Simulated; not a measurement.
A starting guess for Ge:

```xyz
2
Lattice="0.0000 2.8300 2.8300 2.8300 0.0000 2.8300 2.8300 2.8300 0.0000" Properties=species:S:1:pos:R:3 pbc="T T T"
Ge     2.8300     2.8300     2.8300
Ge     4.2450     4.2450     4.2450
```

Problem. What pressure does r²SCAN+D4 in a plane-wave PAW code find here?

Solution. -0.3 GPa.

Problem. Cell and atoms are relaxed under the start's symmetry. What changes?

Solution. The volume shrinks by 0.3 % and the energy changes by 0 meV/atom; space group Fd-3m. Structure at the end of this first relaxation, on a coarse k-mesh:
```xyz
2
Lattice="0.0000 2.8268 2.8268 2.8268 0.0000 2.8268 2.8268 2.8268 0.0000" Properties=species:S:1:pos:R:3 pbc="T T T"
Ge     2.8268     2.8268     2.8268
Ge     4.2402     4.2402     4.2402
```

The cell was relaxed with r²SCAN+D4 under the symmetry of its start.

Potentials: the earlier of the program's two PAW sets. The files were generated under PBE; for other functionals the program regenerates the frozen cores, and for LDA and PBEsol the local potential too.
